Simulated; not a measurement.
**Na2YPCO7: a ladder of calculations**

Cell of run 1: a computed structure from the Materials Project (it need not be an observed phase), taken as it stands.

Space group P2_1/m (No. 11); a = 5.2259, b = 7.0036, c = 9.2866 Å, β = 90.68°.

| site | Wyckoff | site symmetry | x | y | z |
| --- | --- | --- | --- | --- | --- |
| Na | 4f | 1 | 0.7688 | 0.4998 | 0.7923 |
| Y | 2e | m | 0.2237 | 0.7500 | 0.6299 |
| P | 2e | m | 0.2946 | 0.2500 | 0.5825 |
| C | 2e | m | 0.2689 | 0.7500 | 0.9277 |
| O11 | 2e | m | 0.7002 | 0.2500 | 0.9377 |
| O12 | 2e | m | 0.0425 | 0.7500 | 0.8641 |
| O13 | 2e | m | 0.4642 | 0.7500 | 0.8375 |
| O14 | 4f | 1 | 0.1827 | 0.0690 | 0.6527 |
| O16 | 2e | m | 0.7757 | 0.7500 | 0.5835 |
| O17 | 2e | m | 0.5935 | 0.2500 | 0.5933 |

One atom of each set is listed.

All runs are DFT with the program (plane waves and PAW, scalar-relativistic unless spin–orbit coupling is named, Γ-centred meshes, Fermi–Dirac smearing where given) in this cell.

Run 1: PBE, atoms as given; 420 eV, 4×3×3 k-points, smearing 0.02 eV.
Run 2: r2SCAN, atoms as given; 500 eV, 4×3×3 k-points, smearing 0.02 eV.
Run 3: PBE, gradients read without the response of the cores, atoms as given; 420 eV, 4×3×3 k-points, smearing 0.02 eV.

| run | O11 V_zz (η) | O12 V_zz (η) | O13 V_zz (η) |
| --- | --- | --- | --- |
| 1 | -12.95 (0.70) | 11.62 (0.75) | 11.58 (0.65) |
| 2 | -13.30 (0.72) | 12.14 (0.74) | 12.10 (0.66) |
| 3 | ? | ? | ? |

V_zz in 10²¹ V/m²; 3 of the 10 sets of like atoms are followed.

Task: Estimate the row of run 3.

Result: O11: -13.30 (0.71); O12: 11.96 (0.74); O13: 11.91 (0.65). It lies nearest to run 2, from whose tensors on these sites it differs by 0.27 at most (largest principal value of the difference, on O13). Taken one at a time, the functional (r2SCAN with its higher cutoff) moves the tensors on these sites by up to 0.52 (largest principal value of the change, on O13), the response of the cores by 0.35 (O11).

Without spin–orbit coupling (the program notes it for Y) the gradients can shift by some per cent, and by up to a factor of two, as the program warns. In runs 1, 2, 3 the atoms aren't at the calculated equilibrium (largest force 0.36, 0.91, 0.36 eV/Å).

Run times: 3 timed runs behind this (inputs of 24 atoms) took 28 to 50 s of wall time each, on one thread of Intel Xeon 6975P-C (Granite Rapids). Launch command: `dft run input.yaml --threads 1 --pin off --max-ram 2560MiB --backend cpu --events-out ev --progress --plain --runs-dir out`. The hosts were shared, so the times are rough. The program was a development build.
